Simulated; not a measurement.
# KH (NiAs type): the band gap by level of theory

All numbers come from a plane-wave code. (Calculated; spin-unpolarised; the phase may be known or hypothetical.)

Structure: KH (NiAs type), at its r2SCAN minimum. It is hexagonal, P6_3/mmc (No. 194); conventional cell a = 3.896 Å, c = 6.864 Å, 22.56 Å³ an atom. Around K lie 6 H at 2.83 Å; around H lie 6 K at 2.83 Å.

```
K H
1.0
     3.89611    0.00000    0.00000
    -1.94806    3.37413    0.00000
     0.00000    0.00000    6.86446
K H
2 2
Direct
  0.00000 0.00000 0.00000
  0.00000 0.00000 0.50000
  0.33333 0.66667 0.25000
  0.66667 0.33333 0.75000
```

Relaxed lattice by functional, symmetry kept:
```
functional   k mesh  a (Å)  c (Å)  volume (Å³/atom)
       PBE  12×12×4  3.925  6.939             23.15
    r2SCAN  12×12×4  3.896  6.864             22.56
    PBEsol  12×12×4  3.853  6.827             21.94
       LDA  12×12×4  3.764  6.645             20.39
     HSE06    6×6×2  3.910  6.903             22.85
```

On this one geometry the levels give:
```tsv
level	k mesh	gap (eV)	kind	edges	least direct gap (eV)
LDA	12×12×4	3.04	indirect	M → Γ	3.17
PBE	12×12×4	3.43	indirect	M → Γ	3.52
r2SCAN	12×12×4	3.91	indirect	M → Γ	3.95
HSE06	6×6×4	4.48	indirect	M → Γ	4.58
DDH-PBE0	6×6×4	6.05	indirect	M → Γ	6.14
PBE0	6×6×4	5.21	indirect	M → Γ	5.31
r2SCAN0	6×6×4	5.48	indirect	M → Γ	5.54
Hartree-Fock	6×6×4	11.02	indirect	M → Γ	11.13
G0W0@PBE (269 empty bands, 120 eV, 6×6×2)	6×6×2	5.76	–	M → Γ (mesh)	–
G0W0@PBE (668 empty bands, 220 eV, 6×6×2)	6×6×2	5.82	–	M → Γ (mesh)	–
```
PBE: smearing of 0.02 eV; the others have fixed occupations.
Wave cutoffs: 420 eV, 500 eV (r2SCAN, r2SCAN0).
The G0W0 gap is PBE's gap over the path plus the quasiparticle shift read on the mesh. G0W0 values are finite-basis, finite-mesh values.

HSE06 gives an indirect gap of 4.48 eV, from M to Γ; the least direct gap is 4.58 eV at M.

Taking G0W0@PBE (668 empty bands, 220 eV, 6×6×2), 5.82 eV, as the yardstick (a computed one, not at the basis limit), DDH-PBE0 comes nearest, +0.23 eV off, at about 19 times r2SCAN's cost; G0W0 itself took about 110 times r2SCAN's cost. The others: r2SCAN0 -0.34, PBE0 -0.61, HSE06 -1.34, r2SCAN -1.91, PBE -2.39, LDA -2.78, Hartree-Fock +5.20 eV. The yardstick's own error is a tenth of an eV or more. r2SCAN covers 46 % of the step from PBE to HSE06, while HSE06 needs about 16 times r2SCAN's cost (on a coarser mesh). 

r2SCAN (ground state on 6×6×4): ε∞: 2.58 in all directions. Born charges, averaged over directions: K +0.97, H -0.97 e. PBE (ground state on 6×6×4): ε∞: 2.74 along x and y, 2.75 along z. Born charges, averaged over directions: K +0.99, H -0.99 e.

On the PBEsol cell (a = 3.853 Å, c = 6.827 Å), with PBEsol: The zone-centre optical frequencies run from 58 to 774 cm⁻¹, none imaginary (the rest of the zone wasn't tested). With the long-range field the highest mode reaches 788 cm⁻¹. The electronic dielectric tensor ε∞ is 2.86 along x and y, 2.84 along z. With the ions relaxed, ε⁰ is 8.2 along x and y, 7.4 along z. Born charges, averaged over directions: K +0.98, H -0.98 e.

The meshes of the hybrids are coarse, so their gaps aren't converged to the digits shown.

Time and hardware: 18 timed runs behind this needed 4.8 s to 21 min of wall time each (median 99 s), on 2 threads of Intel Xeon at 2.5 GHz (Skylake/Cascade Lake). For example: LDA single point (4 atoms), 4.8 s; r2SCAN single point (4 atoms), 12 s; PBEsol relaxation (4 atoms), 15 s; PBEsol phonon run, 63 s; PBE0 single point (4 atoms), 3.3 min; r2SCAN0 single point (4 atoms), 3.8 min. Launch command: `dft run input.yaml --threads 2 --pin off --max-ram 2211MiB --backend cpu --events-out ev --progress --plain --runs-dir out`. The times give a sense of scale, and aren't a controlled comparison. The hosts were shared with other jobs. The program was a development build.
